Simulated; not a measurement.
Total density of states per atom from PBEsol (plane waves, PAW), in 0.25 eV bins, energy from the Fermi level:

```
E (eV) | states/eV/atom
    -5.20 |  0.00
    -4.95 | ############################ 5.54
    -4.70 | ########################## 5.12
    -4.45 | ##################### 4.16
    -4.20 | ############################## 5.87
    -3.95 | ############ 2.31
    -3.70 | ########## 2.05
    -3.45 | ################## 3.44
    -3.20 | ############### 3.03
    -2.95 | ###### 1.14
    -2.70 | ############ 2.34
    -2.45 | ############################## 5.78
    -2.20 | ## 0.45
    -1.95 | ## 0.33
    -1.70 | ## 0.31
    -1.45 | ## 0.31
    -1.20 | ## 0.33
    -0.95 | ## 0.38
    -0.70 | ## 0.35
    -0.45 | ## 0.33
    -0.20 | ## 0.33
     0.05 | ## 0.32
     0.30 | # 0.24
     0.55 | ## 0.38
     0.80 | ### 0.51
     1.05 | ## 0.35
     1.30 | # 0.29
     1.55 | # 0.25
     1.80 | # 0.26
     2.05 | ## 0.39
     2.30 | ## 0.44
     2.55 | ## 0.43
     2.80 | ## 0.43
     3.05 | ## 0.46
     3.30 | ### 0.49
     3.55 | ### 0.56
     3.80 | ### 0.57
     4.05 | ### 0.55
     4.30 | ### 0.53
     4.55 | ### 0.51
     4.80 | ## 0.49
```

Question: Which compound is it?
(A) As, diamond
(B) Ag, diamond
(C) Ge, diamond
(D) Y, diamond

Answer: B, Ag, diamond. Within 0.5 eV of the Fermi level: Ag 5s 74 %, Ag 4d 14 %, outside the projected shells 11 %. Projections are on Löwdin-orthogonalised atomic valence shells; empty p or d shells of many metals are not among them.

Space group Fd-3m (diamond). The start of the workflow was typed in or built on a structure type; neither database checked (COD, Materials Project) lists it. It is not the phase usual at ambient conditions (space group No. 225). Symmetry was held in the PBEsol relaxation. At this level the phase is mechanically unstable. The run is not spin-polarised. Scalar-relativistic: spin–orbit coupling is off unless named, which matters more the heavier the elements.

Potentials: the earlier of the program's two PAW sets. The files were generated under PBE; for other functionals the program regenerates the frozen cores, and for LDA and PBEsol the local potential too.
